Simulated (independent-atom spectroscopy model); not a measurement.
## X-ray reflectivity of CoSi₂ / Si / SrTiO₃ / GaAs

Calculated: specular X-ray reflectivity by Parratt recursion with Névot-Croce roughness and Henke factors; no beam divergence or background; θ is the grazing angle of incidence, not 2θ. Photon energy 17479.3 eV; layers from the top.

```csv
layer,density (g/cm³),thickness (nm),roughness of its top (nm)
CoSi₂,4.41,37.5,0.47
Si,2.14,11.5,0.6
SrTiO₃,5.01,5.85,0.92
GaAs,5.32,substrate,0.38
```

(θ (°), log₁₀ R): (0.060, -0.01), (0.070, -0.01), (0.080, -0.01), (0.090, -0.02), (0.100, -0.02), (0.110, -0.02), (0.120, -0.03), (0.130, -0.05), (0.140, -0.13), (0.150, -0.66), (0.160, -0.56), (0.170, -2.10), (0.180, -1.14), (0.190, -1.37), (0.200, -1.64), (0.210, -1.70), (0.220, -2.19), (0.230, -1.88), (0.240, -1.64), (0.250, -1.95), (0.260, -3.57), (0.270, -2.11), (0.280, -1.84), (0.290, -2.12), (0.300, -3.56), (0.310, -2.58), (0.320, -2.21), (0.330, -2.42), (0.340, -3.11), (0.350, -3.06), (0.360, -2.83), (0.370, -2.98), (0.380, -2.95), (0.390, -2.84), (0.400, -3.12), (0.410, -3.98), (0.420, -3.12), (0.430, -2.82), (0.440, -3.00), (0.450, -3.88), (0.460, -3.75), (0.470, -3.15), (0.480, -3.14), (0.490, -3.51), (0.500, -4.07), (0.510, -3.81), (0.520, -3.60), (0.530, -3.59), (0.540, -3.67), (0.550, -3.87), (0.560, -4.16), (0.570, -4.10), (0.580, -3.80), (0.590, -3.71), (0.600, -3.91), (0.610, -4.53), (0.620, -4.42), (0.630, -3.92), (0.640, -3.84), (0.650, -4.14)

The reflectivity stays below one half from 0.15° on. Away from its ends the grid shows 12 minima deeper than 0.02 in log₁₀ R, and log₁₀ R is -4.1 at 0.65°. Above the critical angle this step would barely resolve the fastest fringes.
